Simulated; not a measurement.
**Trial inputs on GaGe**

All trials start from this input:

```yaml
crystal:
  lattice:
    - [0.0, 2.897844, 2.897844]
    - [2.897844, 0.0, 2.897844]
    - [2.897844, 2.897844, 0.0]
  atoms:
    - { symbol: Ga, position: [0.75, 0.75, 0.75] }
    - { symbol: Ge, position: [0.0, 0.0, 0.0] }
basis:
  ecutwfc: 420
kpoints:
  mp_grid: { grid: [4, 4, 4] }
hamiltonian:
  xc: pbe
scf:
  occupations: { method: gaussian, width: 0.1 }
output:
  forces: true
  stress: true
  eigenvalues: true
```

Command:

```bash
dft run input.yaml --threads 1 --pin off --max-ram 1331MiB --backend cpu --events-out ev --progress --plain --runs-dir out
```

The run converges in 7 SCF iterations on 8 irreducible k-points: pressure -0.39 GPa, no gap.

Settings here are deliberately varied, not converged. Each trial's input is given as a difference from the reference's; energies are extrapolated to zero smearing where there is one, and pressure is positive in compression. Charged cells sit in a uniform background, and their pressures hang on that convention.

Problem. Trial 1:

```diff
 kpoints:
-  mp_grid: { grid: [4, 4, 4] }
+  mp_grid: { grid: [2, 2, 2], shift: [0.57, 0.2, 0.44] }
 scf:
-  occupations: { method: gaussian, width: 0.1 }
+  occupations: { method: methfessel_paxton }
+  n_extra_bands: 3
```

What does the program give?

Solution. The run converges in 9 SCF iterations on 8 irreducible k-points: energy 126 meV per atom below the reference, pressure -0.25 GPa, largest force 0.738 eV/Å, no gap. It warns that the mesh lowers the symmetry.

Problem. Trial 2:

```diff
 kpoints:
-  mp_grid: { grid: [4, 4, 4] }
+  mp_grid: { grid: [1, 1, 1] }
+  band_path: { path: [[0, 0, 0], [0.5, 0, 0], [0.5, 0.5, 0.5]], npoints: 4 }
 scf:
-  occupations: { method: gaussian, width: 0.1 }
+  occupations: { method: gaussian }
```

What does the program give?

Solution. The run converges in 11 SCF iterations on 1 irreducible k-point: energy 8.69 eV per atom above the reference, pressure 37.71 GPa, no gap.

Problem. Trial 3:

```diff
 kpoints:
-  mp_grid: { grid: [4, 4, 4] }
+  mp_grid: { grid: [2, 2, 4] }
 scf:
+  eigensolver: { mixed_precision: false }
+  max_iter: 58
 output:
+  dos: {}
```

What happens?

Solution. The run converges in 9 SCF iterations on 6 irreducible k-points: energy 427 meV per atom above the reference, pressure 0.63 GPa, largest force 0.494 eV/Å, no gap. It warns that the mesh lowers the symmetry.

Problem. Trial 4:

```diff
 hamiltonian:
-  xc: pbe
+  xc: pbesol
+  hubbard: { sites: [{ species: Ga, l: d, u_eff: 4.0 }] }
 scf:
+  lower_state_search: "off"
+  max_iter: 30
+  convergence: { dr2_threshold: "1e-4 eV" }
```

What does the program give?

Solution. The run converges in 7 SCF iterations on 8 irreducible k-points: pressure -2.81 GPa, no gap. It warns that the count of filled bands differs between k-points; that the SCF threshold is loose for the forces; that the SCF threshold is loose for the stress. Under a U the state reached may not be the lowest.

Problem. Trial 5:

```diff
 scf:
+  n_extra_bands: 30
```

How does this run end?

Solution. The run converges in 7 SCF iterations on 8 irreducible k-points: the reference's energy to 0.01 meV per atom, pressure -0.39 GPa, no gap.

Problem. Trial 6:

```diff
 kpoints:
-  mp_grid: { grid: [4, 4, 4] }
+  mp_grid: { grid: [1, 1, 1], shift: [0.53, 0.17, 0.51] }
```

How does this run end?

Solution. The run converges in 12 SCF iterations on 1 irreducible k-point: energy 854 meV per atom below the reference, pressure -3.45 GPa, largest force 1.974 eV/Å, no gap.

Problem. Trial 7:

```diff
 kpoints:
-  mp_grid: { grid: [4, 4, 4] }
+  mp_grid: { kspacing: 0.88 }
 hamiltonian:
+  hubbard: { sites: [{ species: Ga, l: d, u_eff: 1.4 }] }
```

What happens?

Solution. The run converges in 7 SCF iterations on 4 irreducible k-points: pressure 0.03 GPa, no gap. It warns that the count of filled bands differs between k-points.

Problem. Trial 8 (volume scaled far):

```diff
 crystal:
   lattice:
-    - [0.0, 2.897844, 2.897844]
-    - [2.897844, 0.0, 2.897844]
-    - [2.897844, 2.897844, 0.0]
+    - [0.0, 1.8255273275, 1.8255273275]
+    - [1.8255273275, 0.0, 1.8255273275]
+    - [1.8255273275, 1.8255273275, 0.0]
 scf:
-  occupations: { method: gaussian, width: 0.1 }
+  occupations: { method: tetrahedron }
+  max_iter: 85
 output:
+  efg: {}
```

How does this run end?

Solution. The run converges in 8 SCF iterations on 8 irreducible k-points: energy 23.75 eV per atom above the reference, pressure 1432 GPa, no gap. It warns that the printed bands weren't solved further after the SCF; that forces and stress under tetrahedra may miss the energy's slope.

Problem. Trial 9:

```diff
 basis:
+  ecutrho_ratio: 3
 scf:
-  occupations: { method: gaussian, width: 0.1 }
+  occupations: { method: gaussian, width: 0.16 }
+  mixing:
+    algorithm: anderson
+    beta: 0.041
+    preconditioner: kerker
+    q_tf: 0.39
+  max_iter: 84
```

What does the program give?

Solution. The run converges in 9 SCF iterations on 8 irreducible k-points: energy 2.07 meV per atom below the reference, pressure -0.36 GPa, no gap. It warns that the density cutoff lies under the recommended one.

Problem. Trial 10:

```diff
+total_charge: 0.1
 basis:
+  ecutrho_ratio: 3
 hamiltonian:
+  hubbard:
+    sites: [{ species: Ga, l: d, u: 6.2, j: 0.76 }]
+    projectors: atomic
 scf:
+  n_extra_bands: 5
```

What does the program give?

Solution. The run converges in 7 SCF iterations on 8 irreducible k-points: pressure 0.34 GPa (with the neutralising background of the charged cell), no gap. It warns that the density cutoff lies under the recommended one; that the count of filled bands differs between k-points.

Problem. Trial 11:

```diff
 kpoints:
-  mp_grid: { grid: [4, 4, 4] }
+  mp_grid: { grid: [1, 1, 1], shift: [0, 0, 0.5] }
 hamiltonian:
-  xc: pbe
+  xc: pbesol
 output:
+  dos: { projected: true }
```

What does the program give?

Solution. The run converges in 11 SCF iterations on 1 irreducible k-point: pressure 2.55 GPa, largest force 3.213 eV/Å, no gap.

Problem. Trial 12:

```diff
 crystal:
   lattice:
-    - [0.0, 2.897844, 2.897844]
-    - [2.897844, 0.0, 2.897844]
-    - [2.897844, 2.897844, 0.0]
+    - [0.0, 2.8576862032, 2.8576862032]
+    - [2.8576862032, 0.0, 2.8576862032]
+    - [2.8576862032, 2.8576862032, 0.0]
+total_charge: -0.5
-basis:
-  ecutwfc: 420
+basis: {}
 kpoints:
-  mp_grid: { grid: [4, 4, 4] }
+  mp_grid: { grid: [1, 1, 1] }
 scf:
-  occupations: { method: gaussian, width: 0.1 }
+  occupations: { method: fermi_dirac, width: 0.11 }
+  mixing: { ndim: 0 }
+  initial_density: { chi_scale: 0, normalization: atom }
+  algorithm: direct_min
+  max_iter: 99
 output:
-  forces: true
+  forces: false
+magnetization:
+  spin_polarized: true
```

How does this run end?

Solution. The program refuses the input:

```text
Error: invalid value for `scf.mixing.ndim`: must be ≥ 1; got 0
```

Next try, with these keys changed back:

```diff
 scf:
-  mixing: { ndim: 0 }
-  initial_density: { chi_scale: 0, normalization: atom }
```

The run converges in 12 SCF iterations on 1 irreducible k-point: pressure 46.88 GPa (with the neutralising background of the charged cell), no gap, cell moment -0.57 μB. It warns that no starting moments were given; that the state wasn't tested for a lower one.

Wall times with 2 atoms in the input, where recorded: PBEsol single point, 1.9 s; PBE single point (9 runs), 1.8 to 5 s each; PBE+U single point (2 runs), 3 to 3.2 s each; PBEsol+U single point, 3.7 s. They ran on one thread (processor not recorded). The times give a sense of scale, and aren't a controlled comparison. The program was a development build.
